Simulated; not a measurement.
# A plane-wave run on Sr2TaGaO6

The input, for the program (plane waves, PAW):

```yaml
crystal:
  lattice:
    - [0.04231377, 5.74638799, 0.03852139]
    - [5.68372846, 0.04231377, -0.00796218]
    - [2.86865795, 2.86707728, -3.96196879]
  atoms:
    - { symbol: Sr, position: [0.745819, 0.256496, 0.497811] }
    - { symbol: Sr, position: [0.246093, 0.76685, 0.493979] }
    - { symbol: Ga, position: [0.012523, 0.986339, 0.996244] }
    - { symbol: Ta, position: [0.497822, 0.494627, 0.003636] }
    - { symbol: O, position: [0.261772, 0.253765, 0.511627] }
    - { symbol: O, position: [0.760984, 0.760062, 0.487093] }
    - { symbol: O, position: [0.228259, 0.269995, 0.994758] }
    - { symbol: O, position: [0.275846, 0.772547, 0.998383] }
    - { symbol: O, position: [0.768735, 0.743424, 0.001393] }
    - { symbol: O, position: [0.734205, 0.243692, 0.995813] }
kpoints:
  mp_grid: { grid: [4, 4, 5], shift: [0.0, 0.5, 0.0] }
magnetization:
  spin_polarized: false
scf:
  occupations: { method: fermi_dirac }
  lower_state_search: "off"
  max_iter: 200
hamiltonian:
  pseudopotentials: { kind: paw }
  xc: lda
total_charge: -2
basis:
  ecutwfc: 420
  fft_grid_basis: typed
output:
  forces: true
  stress: true
  eigenvalues: true
  bader: true
  populations: true
  elf: true
  write_potential: true
  volumetric_format: npy
  dos:
    e_range: [-12, 8]
    de: 0.05
    projected: { site_lists: { Ga: [Ga], O: [O], Sr: [Sr], Ta: [Ta] } }
checkpoint:
  read: saved_state
```

The saved state is an earlier solution for the same cell, perhaps on another mesh. 

Parts of the output:

```
Pseudopotentials: kind: paw
Pseudopotential: Sr, paw, valence charge 10, recommended cutoff 420 eV (normal), Sr.paw
Pseudopotential: Ga, paw, valence charge 13, recommended cutoff 420 eV (normal), Ga.paw
Pseudopotential: Ta, paw, valence charge 13, recommended cutoff 420 eV (normal), Ta.paw
Pseudopotential: O, paw, valence charge 6, recommended cutoff 420 eV (normal), O.paw
Functional definition: SPW92
  exchange = slater_x
  correlation = pw_c
Crystal: 10 atoms, lattice volume = 129.887 Å³
Basis set: ecut = 420 eV, 2565 PW (Γ)
Bands: 52, of which v1, the nominal top of the filled ones, is band 42 counted from 1 (41 counted from 0)
Symmetry: 1 space group operations
Space group: P1 (ITA 1), of the structure as read, at distance tolerance 5.1e-5 Å
k-points: 40 of 80 (time reversal used)
Initial density: read from a saved state, or passed on in memory by an earlier SCF of this step, an earlier step, the calling program or the single point that the run made first
Functional: x = slater, c = lda
Free energy (F): -23596.3883 eV
Harris-Foulkes:  -23596.3883 eV  (|F-HF|=1.90e-8)
Internal energy: -23596.1538 eV  (E = F + TS)
E sigma→0 (E₀):  -23596.2710 eV
Entropy (-TS):   -0.2345 eV (-23.446 meV/atom)
Fermi energy:    13.8456 eV
--- Forces (eV/Å), atoms counted from 1 ---
  atom   1  Sr    -0.1210    -0.0836    -0.0371
  atom   2  Sr    -0.2700     0.0782     0.0131
  atom   3  Ga     0.9742    -0.5123    -0.2509
  atom   4  Ta     0.3799     0.0447     0.4214
  atom   5  O     -0.1265    -0.1207    -0.5131
  atom   6  O     -0.0112     0.1037     0.4084
  atom   7  O     -0.1619    -0.3075    -0.1883
  atom   8  O      0.7316    -0.5656    -0.0829
  atom   9  O     -0.0826     0.3411     0.1652
  atom  10  O     -1.3126     1.0221     0.0643
--- Stress (GPa, compression-positive) ---
      -18.5818      -2.1755      -0.5696
       -2.1755     -19.1653      -0.6601
       -0.5696      -0.6601     -18.0983
  P = ⅓ Tr σ = -18.6151 GPa (-186.151 kbar)
--- Löwdin populations: 10 sites ---
  site symbol       q [e]
     0     Sr      8.2772
     1     Sr      8.2764
     2     Ga     12.5009
     3     Ta     12.2212
     4      O      6.9067
     5      O      6.9269
     6      O      6.9425
     7      O      6.9169
     8      O      6.9574
     9      O      6.9147
  spilling = 0.0138 (of n_electrons = 84.0000)
--- Bader charges: 10 sites ---
  site symbol  charge [e]  shift [e]
     0     Sr      1.3763     0.0000
     1     Sr      1.3720     0.0000
     2     Ga      1.7708     0.0116
     3     Ta      2.0348     0.0048
     4      O     -1.4196     0.0034
     5      O     -1.4253     0.0028
     6      O     -1.4276     0.0022
     7      O     -1.4306     0.0034
     8      O     -1.4390     0.0025
     9      O     -1.4118     0.0021
```

Origin: a known structure type with other elements, at an estimated volume, so it need not be a known compound. Caveats: many states at the Fermi level without spin polarisation, so a magnetic state may lie lower; the k mesh is coarse if the cell is a metal; atoms or cell far from equilibrium; charged cell with a uniform background.

Time and hardware: the run behind this (10 atoms in its input) took 2.2 min on one thread (processor not recorded). The program was a development build.
